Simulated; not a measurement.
HfC:
Space group F-43m (No. 216); a = b = c = 4.9960 Å, α = β = γ = 90.00°

```json
[
 {"atom": "Hf", "site": "4a", "symmetry": "-43m", "x": "0.0000", "y": "0.0000", "z": "0.0000"},
 {"atom": "C", "site": "4d", "symmetry": "-43m", "x": "0.7500", "y": "0.7500", "z": "0.7500"}
]
```
(The calculation used a cell of 2 atoms; values per cell refer to that cell.)

Relaxed with PBEsol. 

### Question
HSE06 on this cell (PAW) gives a gap of 0.93 eV. What does PBEsol give?

### Answer
0.19 eV.

Cost on shared cores: the PBEsol run (SCF on a 10×10×10 mesh, then bands and DOS) roughly 10 core-seconds, the HSE06 run (SCF on 7×7×7, then a few points) very roughly 90 core-seconds; the tasks are unlike.

The start of the workflow was typed in or built on a structure type; neither database checked (COD, Materials Project) lists it. It is not the phase usual at ambient conditions (space group No. 225). The cell was relaxed with PBEsol under the symmetry of its start; whether a distortion lowers the energy is not shown. The run is not spin-polarised. Scalar-relativistic: spin–orbit coupling is off unless named, which matters more the heavier the elements.

Potentials: the earlier of the program's two PAW sets. The files were generated under PBE; for other functionals the program regenerates the frozen cores, and for LDA and PBEsol the local potential too.

The program is a plane-wave DFT code.
